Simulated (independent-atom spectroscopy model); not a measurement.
# X-ray reflectivity of Ag / ZnO / SiC

Simulated: specular X-ray reflectivity by Parratt recursion with Névot-Croce roughness and Henke factors; no beam divergence or background; θ is the grazing angle of incidence, not 2θ. Photon energy 10000 eV; layers from the top.

```
layer  density (g/cm³)  thickness (nm)  roughness of its top (nm)
   Ag             9.55            5.97                       0.16
  ZnO             5.09            3.96                       0.67
  SiC             3.21       substrate                       0.49
```

| θ (°) | log₁₀ R |
| --- | --- |
| 0.1 | -0.02 |
| 0.15 | -0.03 |
| 0.2 | -0.05 |
| 0.25 | -0.16 |
| 0.3 | -0.29 |
| 0.35 | -0.50 |
| 0.4 | -0.78 |
| 0.45 | -1.12 |
| 0.5 | -1.47 |
| 0.55 | -1.81 |
| 0.6 | -2.13 |
| 0.65 | -2.44 |
| 0.7 | -2.72 |
| 0.75 | -2.81 |
| 0.8 | -2.73 |
| 0.85 | -2.65 |
| 0.9 | -2.63 |
| 0.95 | -2.70 |
| 1 | -2.84 |
| 1.05 | -3.05 |
| 1.1 | -3.31 |
| 1.15 | -3.54 |
| 1.2 | -3.62 |
| 1.25 | -3.61 |
| 1.3 | -3.60 |
| 1.35 | -3.63 |
| 1.4 | -3.70 |
| 1.45 | -3.76 |
| 1.5 | -3.81 |
| 1.55 | -3.85 |
| 1.6 | -3.90 |
| 1.65 | -3.97 |
| 1.7 | -4.08 |
| 1.75 | -4.20 |
| 1.8 | -4.30 |
| 1.85 | -4.35 |
| 1.9 | -4.35 |
| 1.95 | -4.35 |
| 2 | -4.38 |
| 2.05 | -4.43 |
| 2.1 | -4.50 |
| 2.15 | -4.57 |
| 2.2 | -4.63 |
| 2.25 | -4.67 |
| 2.3 | -4.71 |
| 2.35 | -4.75 |
| 2.4 | -4.80 |
| 2.45 | -4.85 |
| 2.5 | -4.91 |
| 2.55 | -4.95 |
| 2.6 | -4.98 |
| 2.65 | -5.01 |
| 2.7 | -5.05 |
| 2.75 | -5.09 |
| 2.8 | -5.14 |
| 2.85 | -5.19 |
| 2.9 | -5.23 |
| 2.95 | -5.27 |
| 3 | -5.31 |
| 3.05 | -5.34 |

The reflectivity stays below one half from 0.35° on. Away from its ends the grid shows 1 minimum deeper than 0.02 in log₁₀ R, and log₁₀ R is -5.3 at 3.05°.
